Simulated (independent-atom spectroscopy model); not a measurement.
# X-ray reflectivity of Cu / LiF / CoSi₂ / Al₂O₃

Simulated: specular X-ray reflectivity by Parratt recursion with Névot-Croce roughness and Henke factors; no beam divergence or background; θ is the grazing angle of incidence, not 2θ. Photon energy 6930.3 eV; layers from the top.

| layer | density (g/cm³) | thickness (nm) | roughness of its top (nm) |
| --- | --- | --- | --- |
| Cu | 8.08 | 10.7 | 0.38 |
| LiF | 2.56 | 2.22 | 0.63 |
| CoSi₂ | 4.52 | 2.42 | 0.74 |
| Al₂O₃ | 3.95 | substrate | 0.42 |

| θ (°) | log₁₀ R |
| --- | --- |
| 0.1 | -0.01 |
| 0.15 | -0.01 |
| 0.2 | -0.01 |
| 0.25 | -0.02 |
| 0.3 | -0.02 |
| 0.35 | -0.07 |
| 0.4 | -0.16 |
| 0.45 | -0.30 |
| 0.5 | -0.51 |
| 0.55 | -0.85 |
| 0.6 | -1.37 |
| 0.65 | -2.23 |
| 0.7 | -2.42 |
| 0.75 | -1.93 |
| 0.8 | -1.76 |
| 0.85 | -1.78 |
| 0.9 | -1.92 |
| 0.95 | -2.21 |
| 1 | -2.70 |
| 1.05 | -3.67 |
| 1.1 | -3.37 |
| 1.15 | -2.84 |
| 1.2 | -2.65 |
| 1.25 | -2.62 |
| 1.3 | -2.73 |
| 1.35 | -2.95 |
| 1.4 | -3.31 |
| 1.45 | -3.85 |
| 1.5 | -4.09 |
| 1.55 | -3.75 |
| 1.6 | -3.53 |
| 1.65 | -3.45 |
| 1.7 | -3.48 |
| 1.75 | -3.58 |
| 1.8 | -3.74 |
| 1.85 | -3.96 |
| 1.9 | -4.20 |
| 1.95 | -4.37 |
| 2 | -4.37 |
| 2.05 | -4.28 |

The reflectivity stays below one half from 0.5° on. Away from its ends the grid shows 4 minima deeper than 0.02 in log₁₀ R, and log₁₀ R is -4.3 at 2.05°.
